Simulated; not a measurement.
C:
```xyz
6
Lattice="3.7493 0.0000 0.0000 0.0000 4.4918 0.0000 0.0000 0.0000 26.0000" Properties=species:S:1:pos:R:3 pbc="T T F"
C      1.1479     0.7244    13.0000
C      2.6015     0.7244    13.0000
C      1.1479     3.7674    13.0000
C      2.6015     3.7674    13.0000
C      0.0000     1.5246    13.0000
C      0.0000     2.9672    13.0000
```
Free-standing layer in the xy plane with vacuum along z and no interaction between images.

In-plane strain on the r²SCAN+D4-relaxed layer, atoms relaxed; r²SCAN+D4 in a plane-wave PAW code. Strained cells keep their symmetry and size, so buckling under compression is not allowed; words on stability below refer to the unstrained layer.

```
strain x / y (%)  ΔE (meV/atom)  tension xx (N/m)  tension yy (N/m)  work function (eV)
----------------  -------------  ----------------  ----------------  ------------------
-4 / -4                   114.4            -19.08            -16.66                4.05
-2 / -2              (withheld)        (withheld)        (withheld)          (withheld)
-1 / 0                      2.7             -3.10             -0.96                4.29
0 / -1                      2.2             -0.97             -2.55                4.30
0 / 0                       0.0              0.00              0.00                4.33
0 / 1                       2.2              0.91              2.46                4.35
1 / 0                (withheld)        (withheld)        (withheld)          (withheld)
2 / 2                      24.9              7.35              6.23                4.38
4 / 4                      93.5             12.08             11.54                4.44
```

Q: Some entries are withheld; supply them.

A: 
- 1 / 0, ΔE (meV/atom): 2.7
- 1 / 0, tension xx (N/m): 3.04
- 1 / 0, tension yy (N/m): 0.89
- 1 / 0, work function (eV): 4.33
- -2 / -2, ΔE (meV/atom): 27.2
- -2 / -2, tension xx (N/m): -8.72
- -2 / -2, tension yy (N/m): -7.53
- -2 / -2, work function (eV): 4.19

Space group Pmmm (biphenylene network-type). The layer was typed in or built on a layer type; whether it exists free-standing was not checked. It is flat by the symmetry kept. The r²SCAN+D4 relaxation kept the symmetry of its start; whether a distortion lowers the energy is not shown.

Potentials: the later of the program's two PAW sets.
